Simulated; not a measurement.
TlI: a sublattice moved along a line

Theory: DFT PBE+D3(BJ), scalar-relativistic, plane waves, PAW. The runs took a 420 eV cutoff, a Γ-centred 6×6×6 mesh and Gaussian smearing (0.05 eV). Spin–orbit coupling is left out, which matters for the heavy elements here. No spin polarisation. Energies are free energies at this smearing, counted from the undisturbed cell; pressure is positive in compression.

The starting cell (as given, not relaxed at this level; it stands at -0.1 GPa, and it needn't be the usual structure):

```
CELL_PARAMETERS angstrom
4.19800 0.00000 0.00000
0.00000 4.19800 0.00000
0.00000 0.00000 4.19800
ATOMIC_POSITIONS crystal
Tl 0.00000 0.00000 0.00000
I 0.50000 0.50000 0.50000
```

Every I atom is moved by x along the Cartesian unit vector (0.000, 1.000, 0.000); the cell and all other atoms stay fixed.

| x (Å) | ΔE (meV/cell) | force along x on the moved atoms (eV/Å) | pressure (GPa) | gap on the mesh (eV) |
| --- | --- | --- | --- | --- |
| -0.2000 | 6.5 | 0.07 | 0.1 | 1.63 |
| -0.1000 | 1.5 | 0.03 | 0.0 | 1.62 |
| 0.0000 | 0.0 | 0.00 | -0.1 | 1.62 |
| 0.1500 | 3.5 | -0.05 | 0.0 | 1.62 |

Timing: 4 of the runs behind this (PBE+D3(BJ) single point; inputs of 2 atoms) needed 6.3 to 19 s of wall time each, on one thread (processor not recorded). Launch command: `dft run input.yaml --threads 1 --pin off --max-ram 1228MiB --backend cpu --events-out ev --progress --plain --runs-dir out`. The program was a development build.
